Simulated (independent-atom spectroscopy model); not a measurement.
Calculated thin-foil intensities (RBEB ionisation, xraylib yields and rates) for an ideal detector. Only a fixed set of main lines is modelled (Kα, Kβ; from Sc Lℓ, Lη, Lα, Lβ1-4,6,15, Lγ1-3; from Gd Mα and Mβ, which are rough), and Siegbahn partners within 80 eV are merged at their weighted mean. Lines under 0.5 % are left out. Conditions: 300 keV beam, spectrum up to 20 keV.

**Question.** Which composition gives this spectrum?

| energy (keV) | relative intensity |
| --- | --- |
| 0.183 | 4.3 |
| 0.678 | 6.9 |
| 0.693 | 1.8 |
| 0.776 | 78.8 |
| 0.791 | 22.6 |
| 0.866 | 4.4 |
| 4.633 | 0.87 |
| 5.228 | 21.9 |
| 5.722 | 9.6 |
| 5.723 | 1.5 |
| 5.829 | 2.2 |
| 6.090 | 3.6 |
| 6.604 | 1.6 |
| 6.894 | 0.86 |
| 6.925 | 100.0 |
| 7.649 | 13.5 |

In this model the signal per atom, relative to the largest, is 0.282 for the peak at 0.183, 1.00 for the peak at 6.925, 0.950 for the peak at 5.228.

A. Nd₅Co₁₉B₆
B. Nd₃Co₁₃B₂
C. Nd₃Co₁₁B₄
D. NdCo₄B

**Answer.** B. Assignments: 0.183 B Kα1,2, 0.678 Co Lℓ, 0.693 Co Lη, 0.776 Co Lα1,2, 0.791 Co Lβ1, 0.866 Co Lβ3,4, 4.633 Nd Lℓ, 5.228 Nd Lα1,2, 5.722 Nd Lβ1, 5.723 Nd Lβ4, 5.829 Nd Lβ3, 6.090 Nd Lβ2,15, 6.604 Nd Lγ1, 6.894 Nd Lγ2,3, 6.925 Co Kα1,2, 7.649 Co Kβ1,3. Intensity over signal per atom gives B 4.3/0.282 ≈ 15, Co 100.0/1.00 ≈ 100, Nd 21.9/0.950 ≈ 23, in the ratio 2 : 13 : 3.
